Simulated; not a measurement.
A run. Input:

Input:
```yaml
crystal:
  lattice:
    - [8.6199521909, 0.0, 0.0]
    - [-4.3099760955, 7.4650975768, 0.0]
    - [0.0, 0.0, 6.0545503155]
  atoms:
    - { symbol: Zr, position: [0.3333333333, 0.6666666667, 0.5] }
    - { symbol: Zr, position: [0.6666666667, 0.3333333333, 0.5] }
    - { symbol: Zr, position: [0.6666666667, 0.3333333333, 0.0] }
    - { symbol: Zr, position: [0.3333333333, 0.6666666667, 0.0] }
    - { symbol: Zr, position: [0.7372824301, 0.0, 0.25] }
    - { symbol: Zr, position: [0.2627175699, 0.0, 0.75] }
    - { symbol: Zr, position: [0.7372824301, 0.7372824301, 0.75] }
    - { symbol: Zr, position: [0.2627175699, 0.2627175699, 0.25] }
    - { symbol: Zr, position: [0.0, 0.7372824301, 0.25] }
    - { symbol: Zr, position: [0.0, 0.2627175699, 0.75] }
    - { symbol: Sn, position: [0.3961181206, 0.0, 0.25] }
    - { symbol: Sn, position: [0.6038818794, 0.0, 0.75] }
    - { symbol: Sn, position: [0.3961181206, 0.3961181206, 0.75] }
    - { symbol: Sn, position: [0.6038818794, 0.6038818794, 0.25] }
    - { symbol: Sn, position: [0.0, 0.3961181206, 0.25] }
    - { symbol: Sn, position: [0.0, 0.6038818794, 0.75] }
    - { symbol: Se, position: [0.0, 0.0, 0.5] }
    - { symbol: Se, position: [0.0, 0.0, 0.0] }
kpoints:
  mp_grid: { grid: [6, 6, 7] }
  band_path:
    path:
      - [[0.0, 0.0, 0.0], [0.5, 0.0, 0.0], [0.3333333333, 0.3333333333, 0.0], [0.0, 0.0, 0.0], [0.0, 0.0, 0.5], [0.5, 0.0, 0.5], [0.3333333333, 0.3333333333, 0.5], [0.0, 0.0, 0.5]]  # Γ-M-K-Γ-A-L-H-A
      - [[0.5, 0.0, 0.5], [0.5, 0.0, 0.0]]  # L-M
      - [[0.3333333333, 0.3333333333, 0.5], [0.3333333333, 0.3333333333, 0.0]]  # H-K
    npoints: 7
hamiltonian:
  xc: r2scan
  pseudopotentials: { kind: paw }
scf:
  n_extra_bands: 36
  convergence: { dr2_threshold: 0.0000000001 }
  occupations: { method: gaussian, width: 0.05 }
checkpoint: { write: metal.run }
output:
  forces: true
  stress: true
  eigenvalues: true
  cutoff_correction: 700 eV
  dos:
    e_range: [-15.0, 12.0]
    de: 0.05
    nscf_kmesh: { grid: [9, 9, 10] }
    projected: { site_lists: { cell: [Se, Sn, Zr] } }
```

Output (shortened):

```
Pseudopotential: Zr, paw, valence charge 12
Pseudopotential: Sn, paw, valence charge 14
Pseudopotential: Se, paw, valence charge 16
Functional definition: r2SCAN
Crystal: 18 atoms, lattice volume = 389.603 Å³
Basis set: ecut = 500 eV, 9875 PW (Γ), exchange–correlation on 256×256×180 points (64 copies of the dense FFT grid, shifted against one another)
Bands: 154, of which v1, the nominal top of the filled ones, is band 118 counted from 1 (117 counted from 0)
Symmetry: 24 space group operations
Space group: P63/mcm (ITA 193), of the structure as read, at distance tolerance 7.3e-5 Å
k-points: 28 of 252
SCF iter   1: F=—  HF=-89154.099137 eV  |F-HF|=—  |Δ(HF+E_count)|=         —  Δρ=8.63e-3  dr2=5.33e-1  dr2_τ=1.08e-1  ethr=1.77e-3  ⟨swp⟩=6.0  Hψ=15890  notcnv=0  defer=35
preconditioner: auto → Kerker (q_TF=auto, 2.510 Å⁻¹)
SCF iter   2: F=—  HF=-89154.417892 eV  |F-HF|=—  |Δ(HF+E_count)|=   3.19e-1  Δρ=4.91e-3  dr2=1.35e-1  dr2_τ=5.91e-3  ethr=2.26e-4  ⟨swp⟩=2.1  Hψ=6248  notcnv=0  defer=810
SCF iter   3: F=—  HF=-89154.403229 eV  |F-HF|=—  |Δ(HF+E_count)|=   1.47e-2  Δρ=1.13e-3  dr2=7.25e-3  dr2_τ=1.49e-3  ethr=5.73e-5  ⟨swp⟩=2.1  Hψ=6928  notcnv=0  defer=810
SCF iter   4: F=—  HF=-89154.404667 eV  |F-HF|=—  |Δ(HF+E_count)|=   1.44e-3  Δρ=4.39e-4  dr2=1.23e-3  dr2_τ=5.03e-5  ethr=3.07e-6  ⟨swp⟩=2.0  Hψ=6761  notcnv=0  defer=810
SCF iter   5: F=—  HF=-89154.404864 eV  |F-HF|=—  |Δ(HF+E_count)|=   1.97e-4  Δρ=1.53e-4  dr2=2.13e-4  dr2_τ=9.67e-6  ethr=5.21e-7  ⟨swp⟩=2.0  Hψ=6518  notcnv=0  defer=810
SCF iter   6: F=—  HF=-89154.404849 eV  |F-HF|=—  |Δ(HF+E_count)|=   1.51e-5  Δρ=5.33e-5  dr2=5.40e-5  dr2_τ=1.18e-6  ethr=9.01e-8  ⟨swp⟩=2.0  Hψ=6524  notcnv=0  defer=810
SCF iter   7: F=—  HF=-89154.404849 eV  |F-HF|=—  |Δ(HF+E_count)|=   4.23e-9  Δρ=2.09e-5  dr2=3.44e-6  dr2_τ=1.00e-7  ethr=2.29e-8  ⟨swp⟩=2.0  Hψ=4512  notcnv=0  defer=810
SCF iter   8: F=—  HF=-89154.405134 eV  |F-HF|=—  |Δ(HF+E_count)|=   2.85e-4  Δρ=6.20e-6  dr2=4.54e-7  dr2_τ=2.22e-8  ethr=1.46e-9  ⟨swp⟩=2.0  Hψ=5444  notcnv=0  defer=810
SCF iter  12: F=-89154.405134 eV  HF=-89154.405134 eV  |F-HF|=4.37e-11  |Δ(HF+E_count)|=  1.46e-11  Δρ=5.85e-8  dr2=1.29e-11  dr2_τ=6.88e-13  ethr=1.00e-12  ⟨swp⟩=9.0  Hψ=20883  notcnv=0
SCF 1 converged in 12 iterations: F = -89154.405134 eV  dr2 = 1.29e-11
NSCF: frozen V_eff on 66 k-points
NSCF: frozen V_eff on 72 k-points
SCF converged after 12 iterations
Free energy (F): -89154.405134 eV
Harris-Foulkes:  -89154.405134 eV  (|F-HF|=4.37e-11)
Internal energy: -89154.399144 eV  (E = F + TS)
E sigma→0 (E₀):  -89154.402139 eV
Entropy (-TS):   -0.005990 eV (-0.333 meV/atom)
Estimated correction to a cutoff of 700 eV: -0.028037 eV
Fermi energy:    14.559584 eV
--- Per-component energies (eV) ---
  E_band       = -1900.911070
  E_kinetic    = 4698.557153
  E_local      = -15069.418349  (includes V_loc(G=0)·N_el)
  E_nonlocal   = -590.892306
  E_hartree    = 7224.771464
  E_xc         = -4008.564874
  E_vxc        = -2959.782117  (∫ρ·V_xc dr)
  E_paw        = -58530.590272  (= ΣΔE_a)
  E_vpaw       = -2603.117190  (= ΣTr[D̂ρ^β])
  E_aug_tail   = -0.000324  (compensation charges beyond the density's cutoff)
  E_vtau       = 174.199073  (kinetic-family band-sum trace: ∫τ·v_τ [+ j·A + Jᵃ·Aᵃ] dr)
  E_ewald      = -22877.496598
  E_core_change = -0.765038  (= ΣΔE_core)
  E_smearing   = -0.005990  (= −TS)
  E_closure    = 0.000000  (closes the sum)
  Σ components = -89154.405134   (vs F -89154.405134, Δ=0.00e0)
  [band-id]    e_kinetic+e_local+e_nonlocal+2·e_hartree+e_vxc+e_vpaw+e_augmentation_tail+e_vtau = -1900.911133   (vs E_band -1900.911070, Δ=-6.32e-5)
--- Forces (eV/Å), atoms counted from 1 ---
  atom   1  Zr     0.00000000     0.00000000     0.00000000
  atom   2  Zr     0.00000000     0.00000000     0.00000000
  atom   3  Zr     0.00000000     0.00000000     0.00000000
  atom   4  Zr     0.00000000     0.00000000     0.00000000
  atom   5  Zr     0.00034089     0.00000000     0.00000000
  atom   6  Zr    -0.00034089     0.00000000     0.00000000
  atom   7  Zr     0.00017044     0.00029522     0.00000000
  atom   8  Zr    -0.00017044    -0.00029522     0.00000000
  atom   9  Zr    -0.00017044     0.00029522     0.00000000
  atom  10  Zr     0.00017044    -0.00029522     0.00000000
  atom  11  Sn    -0.00028502     0.00000000     0.00000000
  atom  12  Sn     0.00028502     0.00000000     0.00000000
  atom  13  Sn    -0.00014251    -0.00024683     0.00000000
  atom  14  Sn     0.00014251     0.00024683     0.00000000
  atom  15  Sn     0.00014251    -0.00024683     0.00000000
  atom  16  Sn    -0.00014251     0.00024683     0.00000000
  atom  17  Se     0.00000000     0.00000000     0.00000000
  atom  18  Se     0.00000000     0.00000000     0.00000000
  max |Σ_I F_I| component: 7.81e-18 eV/Å
--- Stress (GPa, compression-positive) ---
        0.000991       0.000000       0.000000
        0.000000       0.000991       0.000000
        0.000000       0.000000      -0.004837
  P = ⅓ Tr σ = -0.0010 GPa (-0.010 kbar)
--- Band table (eV; the first three rows and the last of 28) ---
  k-point 0: bands = ["-36.6415", "-36.6339", "-36.6339", "-36.6303", "-36.6303", "-36.6276", "-35.9320", "-35.9319", "-35.8338", "-35.8338", "-35.2496", "-35.2496", "-35.2486", "-35.2486", "-35.2417", "-35.2368", "-35.2368", "-35.2348", "-35.2348", …
  k-point 1: bands = ["-36.6408", "-36.6337", "-36.6337", "-36.6304", "-36.6304", "-36.6282", "-35.9272", "-35.9271", "-35.8387", "-35.8387", "-35.2496", "-35.2496", "-35.2486", "-35.2486", "-35.2410", "-35.2367", "-35.2367", "-35.2349", "-35.2349", …
  k-point 2: bands = ["-36.6388", "-36.6332", "-36.6332", "-36.6309", "-36.6309", "-36.6302", "-35.9137", "-35.9136", "-35.8525", "-35.8524", "-35.2494", "-35.2494", "-35.2488", "-35.2488", "-35.2391", "-35.2365", "-35.2365", "-35.2352", "-35.2352", …
  k-point 27: bands = ["-36.6357", "-36.6327", "-36.6326", "-36.6326", "-36.6318", "-36.6318", "-35.8941", "-35.8941", "-35.8722", "-35.8722", "-35.2492", "-35.2492", "-35.2490", "-35.2490", "-35.2364", "-35.2361", "-35.2361", "-35.2356", "-35.2356", …
```

Cost: very roughly 16 core-minutes on shared cores.

Space group P6_3/mcm. The first step of the workflow began from a Materials Project structure, measured or hypothetical; the Crystallography Open Database copy checked does not list it. Whether it is the stable phase at ambient conditions was not checked. The cell was relaxed with r²SCAN under the symmetry of its start; whether a distortion lowers the energy is not shown. No spin polarisation was allowed. Scalar-relativistic: spin–orbit coupling is off unless named, which matters more the heavier the elements.

Potentials: the later of the program's two PAW sets.

The program is a plane-wave DFT code.
